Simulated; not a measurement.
**FeSb, relaxation**

Launch command:

```bash
dft run input.yaml --threads 2 --pin off --max-ram 4096MiB --backend cpu --events-out ev --progress --plain --runs-dir out
```

Input:

```yaml
crystal:
  lattice:
    - [5.57156321, 2.78578161, 2.78578161]
    - [2.78578161, 5.57156321, 2.78578161]
    - [2.78578161, 2.78578161, 5.57156321]
  atoms:
    - { symbol: Fe, position: [0.0, 0.0, 0.0], spin: 5.0 }
    - { symbol: Fe, position: [0.5, 0.5, 0.5], spin: 5.0 }
    - { symbol: Sb, position: [0.25, 0.25, 0.25] }
    - { symbol: Sb, position: [0.75, 0.75, 0.75] }
kpoints:
  mp_grid: { grid: [6, 6, 6], shift: [0, 0, 0] }
magnetization:
  spin_polarized: true
scf:
  occupations: { method: fermi_dirac, width: 0.0509 }
  lower_state_search: "off"
hamiltonian:
  pseudopotentials: { kind: paw }
  xc: lda
basis:
  ecutwfc: 420
  fft_grid_basis: typed
relax:
  max_steps: 60
  cell: { p_target: 0.0 }
  f_tol: 0.03
output:
  forces: true
  stress: true
  eigenvalues: true
  bader: true
  populations: true
  elf: true
  write_potential: true
  volumetric_format: npy
  dos:
    e_range: [-12, 8]
    de: 0.05
    projected: { site_lists: { Fe: [Fe], Sb: [Sb] } }
  write_density: true
checkpoint:
  read: saved_state
```

Origin of the cell: a known structure type with other elements, at an estimated volume, so it need not be a known compound.

The saved state is a converged single point of the same cell. Its moments changed on the way.

Steps («new basis» is an SCF on plane waves selected anew at the same cell):

| step | ΔF (meV/atom) | max force component (eV/Å) | P (GPa) | volume (Å³) | SCF iterations | step was |
| --- | --- | --- | --- | --- | --- | --- |
| 1 | 0.0 | 0.000 | -13.20 | 86.48 | 12 | accepted |
| 2 | -192.5 | 0.000 | -5.79 | 74.46 | 11 | accepted |
| 3 | -218.3 | 0.000 | 1.55 | 67.20 | 12 | accepted |
| 4 | -220.3 | 0.000 | 0.27 | 68.61 | 11 | accepted |
| 5 | -220.3 | 0.000 | -0.15 | 68.92 | 7 | accepted |
| 6 | -220.4 | 0.000 | -0.05 | 68.85 | 7 | accepted |
| 7 | -220.5 | 0.000 | -0.09 | 68.88 | 7 | accepted |
| 8 | -221.0 | 0.000 | -0.10 | 68.87 | 6 | accepted |
| 9 | -222.7 | 0.000 | -0.09 | 68.74 | 8 | accepted |
| 10 | -229.2 | 0.000 | -0.77 | 68.16 | 9 | accepted |
| 11 | -233.4 | 0.000 | -1.15 | 67.85 | 9 | accepted |
| 12 | -240.5 | 0.000 | 0.39 | 65.78 | 9 | accepted |
| 13 | -248.0 | 0.000 | 0.50 | 64.37 | 10 | accepted |
| 14 | -268.2 | 0.000 | 0.41 | 62.77 | 9 | accepted |
| 15 | -297.9 | 0.000 | 1.09 | 60.81 | 9 | accepted |
| 16 | -335.4 | 0.000 | 3.30 | 58.61 | 11 | accepted |
| 17 | -341.7 | 0.000 | 4.19 | 57.78 | 9 | accepted |
| 18 | -350.6 | 0.000 | -1.71 | 59.73 | 8 | accepted |
| 19 | -351.8 | 0.000 | 0.50 | 59.02 | 8 | accepted |
| 20 | -351.8 | 0.000 | 0.00 | 59.18 | 6 | accepted |
| 21 | -356.9 | 0.000 | 0.69 | 59.18 | 9 | new basis |
| 22 | -357.4 | 0.000 | 0.07 | 59.39 | 7 | accepted |
| 23 | -357.4 | 0.000 | 0.00 | 59.41 | 6 | accepted |
| 24 | -357.4 | 0.000 | 0.01 | 59.41 | 7 | new basis |

The starting structure.

Space group Fm-3m (No. 225); the run's cell has a = 6.824 Å, b = 6.824 Å, c = 6.824 Å, α = 33.56°, β = 33.56°, γ = 33.56°. Shortest distances: Fe–Sb 2.79 Å.

After:

Space group Pm-3m (No. 221); the run's cell has a = 4.381 Å, b = 4.381 Å, c = 4.381 Å, α = 59.98°, β = 59.98°, γ = 59.98°. Shortest distances: Fe–Sb 2.68 Å, Fe–Fe 3.10 Å, Sb–Sb 3.10 Å.

```yaml
crystal:
  lattice:
    - [4.12975, 1.03331, 1.03331]
    - [1.03331, 4.12975, 1.03331]
    - [1.03331, 1.03331, 4.12975]
  atoms:
    - { symbol: Fe, position: [0.00000, 0.00000, 0.00000] }
    - { symbol: Fe, position: [0.50000, 0.50000, 0.50000] }
    - { symbol: Sb, position: [0.25000, 0.25000, 0.25000] }
    - { symbol: Sb, position: [0.75000, 0.75000, 0.75000] }
```

```yaml
Free_energy_lowered_by: 357.4 meV/atom
Volume_change: -31.30 %
Final_pressure: 0.01 GPa
Relaxation_steps_listed: 24
Gap_on_the_mesh: none (metal)
Site_moments_at_the_end_small_spheres_which_read_low: Fe1 +1.0, Fe2 +1.0 μB
Total_moment: 1.85 μB
```

Caveats: no spin-orbit coupling, though heavy elements are present; the k mesh is coarse if the cell is a metal; the magnetic state was chosen at the start cell and may not be the lowest after relaxing; the relaxation held the start's symmetry, so the end may be a saddle point.

It ran for 3.4 min on 2 threads of Arm Neoverse V2, on a shared host, peak memory 0.53 GiB, from a saved density.
